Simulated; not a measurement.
Here is the system:

ZrRu (CsCl type)

```yaml
crystal:
  lattice:
    - [6.41672, 0.00000, 0.00000]
    - [3.20836, 3.20836, 0.00000]
    - [3.20836, 0.00000, 3.20836]
  atoms:
    - { symbol: Zr, position: [0.75000, 0.50000, 0.50000] }
    - { symbol: Zr, position: [0.25000, 0.50000, 0.50000] }
    - { symbol: Ru, position: [0.00000, 0.00000, 0.00000] }
    - { symbol: Ru, position: [0.50000, 0.00000, 0.00000] }
```

The atoms are displaced by Q × the pattern below (from a DFPT mode at R = (0.5, 0.5, 0.5), largest move 1; Q in Å), at fixed cell. It is one choice among 3 degenerate patterns. (q is in reciprocal vectors of the primitive cell; the cell shown is doubled to hold the pattern.)

```
atom      x      y       z
----  -----  -----  ------
Zr1   0.000  0.000  -1.000
Zr2   0.000  0.000   1.000
```

Atoms not listed stay in place.

All values below come from LDA (plane waves to 420 eV, PAW, scalar-relativistic). k mesh 14×14×14 (Γ-centred), Fermi-Dirac smearing 0.05 eV. Energies are smeared free energies. With partly filled bands, energies and forces of such displacements shift with the k mesh and the smearing. ZrRu is run without spin polarisation. ZrRu was relaxed with its symmetry unable to fall. ΔE is measured from the undisplaced structure.

The scan covers Q from -0.280 to 0.280 Å in 13 points.

### Question
Which space group does the distorted structure have?

### Answer
I4/mmm (No. 139), lowered from Pm-3m.

### Question
What is the energy change at Q = 0.280 Å?

### Answer
1397 meV/cell.

### Question
What harmonic wavenumber does the curvature at Q = 0 give?

### Answer
220 cm⁻¹.

(For displaced atoms, the force is minus the slope of the energy, and its curvature is a force constant, which sets phonon frequencies.)
